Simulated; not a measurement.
Energy landscape near a Si structure

All numbers below come from DFT PBEsol, scalar-relativistic, plane waves, PAW.

Plane waves to 420 eV, a k mesh through Γ of 16×16×16 on the computed 2-atom cell and Gaussian smearing (0.10 eV); no spin polarisation.

Reference cell:

```xyz
2
Lattice="-2.3714 2.3714 1.3293 2.3714 -2.3714 1.3293 2.3714 2.3714 -1.3293" Properties=species:S:1:pos:R:3 pbc="T T T"
Si    2.3714    0.0000    0.6646
Si    0.0000    0.0000    1.3293
```

Each variant moves atoms of this cell by the vectors given, if any (Å), and then applies a symmetric strain (tensor components, Cartesian axes). The reference cell isn't relaxed at this level. Energies are per atom at zero smearing, counted from the lowest variant. Pressure is positive in compression.

1. no strain; moves: Si2 (0.000, 0.045, 0.000)
2. strain (xx yy zz yz xz xy, %) 0.83 0.83 -0.67 0.00 0.07 0.00; moves: Si1 (-0.139, 0.000, -0.056); Si2 (0.139, 0.000, 0.056)
3. no strain; moves: Si2 (0.000, 0.000, 0.225)
4. strain (xx yy zz yz xz xy, %) 0.89 0.89 -5.11 0.00 0.00 0.00
5. no strain; moves: Si2 (-0.062, 0.064, 0.010)

```json
{"result": "A", "ΔE (meV/atom)": "101.1", "P (GPa)": "3.67", "largest force (eV/Å)": "1.78"}
{"result": "B", "ΔE (meV/atom)": "0.0", "P (GPa)": "0.90", "largest force (eV/Å)": "0.27"}
{"result": "C", "ΔE (meV/atom)": "6.9", "P (GPa)": "0.67", "largest force (eV/Å)": "0.17"}
{"result": "D", "ΔE (meV/atom)": "9.0", "P (GPa)": "1.27", "largest force (eV/Å)": "0.55"}
{"result": "E", "ΔE (meV/atom)": "6.7", "P (GPa)": "4.78", "largest force (eV/Å)": "0.00"}
```

(1) Which variant gave which result?

## Answers

(1) A is 2, B is 1, C is 3, D is 5, E is 4.

This form isn't the element's structure at ambient conditions.

Run times: 5 timed runs behind this (PBEsol single point; inputs of 2 atoms) took 19 s to 1.8 min of wall time each (median 41 s), on one thread (processor not recorded). Launch command: `dft run input.yaml --threads 1 --pin off --max-ram 1331MiB --backend cpu --events-out ev --progress --plain --runs-dir out`. The program was a development build.
